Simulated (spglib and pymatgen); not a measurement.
# ScBi in Fm-3m

Space group Fm-3m (No. 225); a = 6.024 Å, b = 6.024 Å, c = 6.024 Å, α = 90.00°, β = 90.00°, γ = 90.00°

```
atom  site  symmetry       x       y       z
----  ----  --------  ------  ------  ------
Sc      4b      m-3m  0.5000  0.5000  0.5000
Bi      4a      m-3m  0.0000  0.0000  0.0000
```

Q: Do the factor-group analysis of the Γ-point phonons.

A: Point group m-3m, 2 atoms in the primitive cell, 6 modes. Γ = 2T1u. Acoustic: T1u. IR active: T1u. Raman active: none. Silent: none. (Labels as in phonopy's character tables, standard setting.)

Coordinates from mp-570632 of the Materials Project (computed, not measured). (spglib and pymatgen; tolerance 0.01 Å.)
